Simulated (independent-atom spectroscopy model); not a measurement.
## SrAl₂B₂O₇: photoelectron survey

Material: SrAl₂B₂O₇, density 2.75 g/cm³ (from a cell in the Crystallography Open Database). Simulated without chemical shifts from Dirac-Slater cross sections, dipole angular factors and TPP-2M paths; analyser transmission is flat. The TPP-2M gap parameter is set to 0, which shortens the paths if the solid is an insulator. Listed are full shells bound by more than 14 eV, with kinetic energy above 150 eV and area above 1 % of the strongest (a doublet is listed only if both partners pass the cuts on binding and kinetic energy, and then whole if its stronger partner passes 1 %); Auger lines and the 2s levels of N, O and F are left out, and shallow levels are bands in real solids.

Input settings:

```yaml
task: "xps"
elements: ["Sr", "Al", "B", "O"]
counts: [1, 2, 2, 7]
density: 2.75   # g/cm^3
photon_energy: 1486.7   # eV
source_analyser_angle: 54.7   # deg
valence_electrons: 56
tpp_gap_parameter: 0.0   # eV
```

Conditions: photon energy 1486.7 eV, 54.7° between source and analyser.

Peaks as binding energy (eV) (assignment, relative intensity): 20.1 (Sr 4p3/2, 3.5), 21.6 (Sr 4p1/2, 1.8), 38.9 (Sr 4s, 2.0), 72.6 (Al 2p, 7.1), 117.8 (Al 2s, 9.8), 134.2 (Sr 3d5/2, 19.0), 136.0 (Sr 3d3/2, 13.1), 188.0 (B 1s, 6.0), 270.0 (Sr 3p3/2, 26.0), 280.3 (Sr 3p1/2, 13.3), 358.7 (Sr 3s, 10.6), 532.0 (O 1s, 100.0).

Question: How do the shares of the listed intensity compare with the atomic fractions?

Answer: O: 47.1 % of the intensity, 58.3 % of the atoms; Sr: 42.1 % of the intensity, 8.3 % of the atoms; Al: 8.0 % of the intensity, 16.7 % of the atoms; B: 2.8 % of the intensity, 16.7 % of the atoms. Subshell cross sections and mean free paths differ from peak to peak.
